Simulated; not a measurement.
The relaxed structure here is a generated cell of TaAs: the first start was made by a random draw of sites in a space group, and the end was not matched to a known phase here, so it may be hypothetical. Known forms of TaAs include space group No. 109.

The end point of a relaxation of TaAs. Space group Cm (No. 8). The numbers are results of r2SCAN (plane waves to 500 eV, PAW, scalar-relativistic), not measurements.

Space group Cm (No. 8); a = 9.326 Å, b = 3.604 Å, c = 9.321 Å, α = γ = 90.00°, β = 99.97°

| atom | site | symmetry | x | y | z |
|---|---|---|---|---|---|
| As | 2a | m | 0.0762 | 0.0000 | 0.7698 |
| As | 2a | m | 0.3654 | 0.5000 | 0.1826 |
| As | 2a | m | 0.4626 | 0.0000 | 0.0267 |
| As | 2a | m | 0.2221 | 0.0000 | 0.4117 |
| Ta | 2a | m | 0.1544 | 0.5000 | 0.5925 |
| Ta | 2a | m | 0.4344 | 0.5000 | 0.4690 |
| Ta | 2a | m | 0.3677 | 0.0000 | 0.7377 |
| Ta | 2a | m | 0.2236 | 0.5000 | 0.9302 |
(The calculation used a cell of 8 atoms; values per cell refer to that cell.)

- Volume per atom: 19.28 Å³
- Band gap: no gap (metallic)
- Density of states at the Fermi level: about 0.32 states/eV/atom (0.05 eV Fermi–Dirac broadening, 14×14×5 k-mesh)
- Shortest distances: As–Ta 2.49 Å; As–As 2.58 Å; Ta–Ta 2.82 Å
- k-mesh: 14×14×5

Band energies at high-symmetry points (eV from the Fermi level; labels of this space group; no spin-orbit coupling), from −5 eV up to 2.9 eV:

| point | energies |
|---|---|
| Γ | -4.99 -4.86 -4.24 -3.74 -3.62 -3.34 -3.30 -2.98 -2.90 -1.88 -1.64 -1.58 -1.11 -0.70 0.44 0.84 1.28 1.40 1.52 1.95 2.48 2.51 2.76 |
| C | -4.94 -4.67 -4.07 -3.90 -3.46 -3.22 -2.78 -2.60 -1.77 -1.19 -0.74 -0.29 -0.05 0.71 0.98 1.52 1.90 2.16 2.45 2.77 |
| C2 | -4.94 -4.67 -4.07 -3.90 -3.46 -3.22 -2.78 -2.60 -1.77 -1.19 -0.74 -0.29 -0.05 0.71 0.98 1.52 1.90 2.16 2.45 2.77 |
| Y2 | -4.86 -4.53 -4.20 -3.76 -3.25 -3.04 -2.42 -1.94 -1.89 -1.79 -0.71 -0.67 -0.04 0.38 0.43 0.78 1.14 1.19 1.46 1.84 2.37 |
| M2 | -4.62 -4.28 -4.14 -3.56 -3.39 -3.25 -2.53 -2.14 -1.91 -1.86 -1.01 -0.33 -0.04 0.31 0.42 0.85 1.00 1.23 2.01 2.17 2.52 |
| D | -4.79 -4.37 -3.92 -3.59 -3.21 -2.75 -2.50 -1.79 -1.24 -0.88 -0.21 0.28 0.77 1.21 1.68 1.92 2.08 2.49 2.71 |
| D2 | -4.79 -4.37 -3.92 -3.59 -3.21 -2.75 -2.50 -1.79 -1.24 -0.88 -0.21 0.28 0.77 1.21 1.68 1.92 2.08 2.49 2.71 |
| A | -4.86 -4.77 -4.23 -3.43 -3.38 -3.08 -2.60 -2.17 -1.89 -1.81 -1.62 -1.44 -0.62 0.38 0.46 0.91 1.42 2.09 2.27 2.34 2.37 2.86 |

The run was not spin-polarised, so magnetic order was not tested.

The run could not lose the symmetry of its start: the end is stationary, and may be a saddle point rather than a minimum.
